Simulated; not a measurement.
Fields on a plane of LaAg2 (space group Imma)

```yaml
crystal:
  lattice:
    - [4.66432, -3.53702, 0.00000]
    - [4.66432, 3.53702, 0.00000]
    - [-2.39411, 0.00000, 4.07572]
  atoms:
    - { symbol: La, position: [0.28741, 0.28741, 0.53750] }
    - { symbol: La, position: [0.71259, 0.71259, 0.46250] }
    - { symbol: Ag, position: [0.71036, 0.12017, 0.16528] }
    - { symbol: Ag, position: [0.28964, 0.87983, 0.83472] }
    - { symbol: Ag, position: [0.87983, 0.28964, 0.83472] }
    - { symbol: Ag, position: [0.12017, 0.71036, 0.16528] }
```

The slice is a (001) plane (indices of the conventional cell) through the point (0.710, 0.120, 0.165) (fractional), spanned by u = [001] and v = [1 -1 0] in vectors of this cell: u (4.73 Å) and v (7.07 Å, at 90° to u). It covers one period; positions are fractions (u, v).

Atoms on it: Ag at (0.00, 0.00); Ag at (0.00, 0.41).

These are LDA (plane waves to 420 eV, PAW, scalar-relativistic) values and carry that method's errors. k mesh 9×9×12. Near the nuclei the fields are pseudised (PAW); where an atom keeps semicore shells as valence, they peak there. LaAg2 is run without spin polarisation. LaAg2 was relaxed with its symmetry unable to fall. The relaxation of LaAg2 began in C2/m and ended in this group. This structure of LaAg2 comes from the Materials Project and wasn't matched to a measured cell, so whether it has been observed is unchecked.

```
|@@@@%%**--::................::--**%%@@|
|%%%%**==--::................::--==**%%|
|**++==--::....................::--==++|
|------::........................::----|
|::::............::::::::............::|
|....        ..::::----::::..        ..|
|            ..::--------::..          |
|            ..::--====--::..          |
|            ..::--------::..          |
|            ..::--------::..          |
|........    ....::::::::....    ......|
|::::::............::::............::::|
|====--::::....................::::--==|
|####++==::....................::==++##|
|@@%%##++--::................::--++##%%|
|@@@@%%**--::................::--**%%@@|
|@@@@%%**--::................::--**%%@@|
|@@%%##++--::................::--++##%%|
|####++==::....................::==++##|
|++==--::........................::--==|
|--::::....        ....        ....::::|
|::::....                        ....::|
|::::......                    ......::|
|------::....    ........    ....::----|
|**++==--::....................::--==++|
|%%%%**==--::................::--==**%%|
|@@@@%%**--::................::--**%%@@|
|@@@@%%**==::................::==**%%@@|
```
Scale: ten equal steps from -1.18 (start of ' ') to 1.33 (end of '@'), in the order ' .:-=+*#%@'. Values: log₁₀ of the valence density in e/Å³. The map has 19 points along u (two characters each, u = 0 at the left) and 28 along v (v = 0 in the bottom row). The scale is logarithmic, as a density can span decades between atoms and voids.

```tsv
v \ u	0.00	0.11	0.21	0.32	0.42	0.53	0.63	0.74	0.84	0.95
0.96	x	0.58	0.26	0.28	0.29	0.29	0.29	0.23	0.42	x
0.86	0.29	0.25	0.26	0.19	0.15	0.16	0.16	0.23	0.25	0.28
0.75	0.24	0.21	0.09	0.18	0.59	0.68	0.40	0.09	0.15	0.24
0.64	0.26	0.24	0.11	0.16	0.51	0.60	0.33	0.10	0.18	0.26
0.54	0.36	0.28	0.26	0.22	0.17	0.16	0.19	0.26	0.25	0.34
0.43	x	0.60	0.27	0.27	0.29	0.29	0.28	0.23	0.44	x
0.32	0.53	0.42	0.22	0.24	0.22	0.22	0.23	0.24	0.29	0.50
0.21	0.18	0.19	0.19	0.13	0.09	0.09	0.10	0.17	0.19	0.18
0.11	0.44	0.34	0.22	0.22	0.19	0.18	0.20	0.23	0.25	0.42
0.00	x	x	0.27	0.27	0.28	0.28	0.28	0.23	0.44	x
```

Values: electron localisation function (ELF). Points within 0.5 Å of a nucleus are blanked (x), as the pseudised field means little there.

- Density on the Ag–Ag line (2.90 Å) at its midpoint = 0.22 e/Å³
- ELF at that point = 0.2
